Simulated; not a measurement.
The relaxed structure here is a generated cell of Cu: the first start was made by placing the elements on the sites of a structure type, and the end was not matched to a known phase here, so it may be hypothetical. Known forms of Cu include space group No. 225.

A relaxed structure of Cu. Space group R-3m (No. 166). The numbers are results of PBEsol (plane waves to 420 eV, PAW, scalar-relativistic), not measurements.

```cif
data_Cu2
_chemical_formula_sum 'Cu2'
_space_group_name_H-M_alt 'P 1'
_space_group_IT_number 1
_cell_length_a 4.68216
_cell_length_b 4.68216
_cell_length_c 4.68216
_cell_angle_alpha 30.671
_cell_angle_beta 30.671
_cell_angle_gamma 30.671
loop_
_space_group_symop_operation_xyz
  'x, y, z'
loop_
_atom_site_label
_atom_site_type_symbol
_atom_site_fract_x
_atom_site_fract_y
_atom_site_fract_z
_atom_site_occupancy
Cu1 Cu 0.08898 0.08898 0.08898 1
Cu2 Cu 0.91102 0.91102 0.91102 1
```

```yaml
volume_per_atom: 11.84 Å³
band_gap: zero (metallic)
Density of states at the Fermi level: about 0.35 states/eV/atom (0.05 eV Fermi–Dirac broadening, 22×22×22 k-mesh)
shortest_distances: Cu–Cu 2.38 Å
k-mesh: 22×22×22
```

No spin polarisation in the result.

The run could not lower the symmetry of its start; a shaken copy of this end point relaxes with PBEsol to Fm-3m (No. 225), 0.16 eV/atom lower.
